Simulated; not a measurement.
MgS (wurtzite, P6_3mc) under volume change, HSE06 (plane waves, PAW), shape and atoms relaxed, except at 22.007 and 23.368 Å³/atom, where the cell is the equilibrium one scaled, with its c/a and fractional coordinates kept.

| V (Å³/atom) | E − E(relaxed) (meV/atom) | P (GPa) | gap on the k-mesh (eV) |
|---|---|---|---|
| 20.646 | (withheld) | (withheld) | (withheld) |
| 21.326 | 16.7 | 4.14 | 4.83 |
| 22.007 | (withheld) | (withheld) | (withheld) |
| 22.688 | 0.0 | 0.00 | 4.53 |
| 23.368 | 3.6 | -1.66 | 4.37 |
| 24.049 | 13.7 | -3.08 | 4.23 |
| 24.730 | 29.5 | -4.30 | 4.09 |

Q: What belongs in the gaps?

A: 
- 20.646, E − E(relaxed) (meV/atom): 39.6
- 20.646, P (GPa): 6.70
- 20.646, gap on the k-mesh (eV): 4.97
- 22.007, E − E(relaxed) (meV/atom): 4.0
- 22.007, P (GPa): 1.93
- 22.007, gap on the k-mesh (eV): 4.69

Q: What does a third-order Birch–Murnaghan fit give for V₀, B₀ and B′?

A: V₀ = 22.69 Å³/atom, B₀ = 59.2 GPa, B′ = 3.9.

Q: How does the gap respond to pressure, from a straight-line fit of the gap against ln V over all seven volumes and the fitted B₀?

A: dE_g/d ln V ≈ -4.9 eV, so dE_g/dP = −(dE_g/d ln V)/B₀ ≈ 83 meV/GPa (for the gap sampled on this mesh).

A made-up cell: these elements were put on the sites of a structure type; the Crystallography Open Database copy checked does not list it. COD files the formula under space group No. 225, so this cell is another polymorph or a model. Its standing as an ambient phase is unchecked. The HSE06 relaxation kept the symmetry of its start; whether a distortion lowers the energy is not shown.

Potentials: the later of the program's two PAW sets.
